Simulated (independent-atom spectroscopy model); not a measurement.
Angle-resolved photoemission from 3.4 nm IrO₂ on InP

Calculated: angle-resolved photoelectron peak ratio of a uniform film on a substrate, with effective attenuation lengths from TPP-2M inelastic mean free paths (nominal band gaps) corrected for elastic scattering by the single-scattering albedo, Dirac-Hartree-Slater cross sections, magic-angle geometry in the dipole approximation. Angles are from the surface normal. Film IrO₂ (10.39 g/cm³) on InP (4.81 g/cm³), photon energy 5414.7 eV, peaks Ir 3d5/2 (film) and In 2p3/2 (substrate).

Attenuation lengths: 3.36 nm for the film peak in the film, 1.86 nm for the substrate peak in the film and 2.98 nm in the substrate.

The ratio is R = R∞·[1 − exp(−d/(L_f cos θ))]/exp(−d/(L_s cos θ)), with L_f and L_s the first two lengths and R∞ = 1.173 the ratio of the bulk signals, which holds the third.

| emission angle (°) | film/substrate ratio |
| --- | --- |
| 0 | 4.66 |
| 10 | 4.84 |
| 20 | 5.43 |
| 30 | 6.70 |
| 40 | 9.39 |
| 45 | 11.9 |
| 50 | 16.0 |
| 55 | 23.6 |
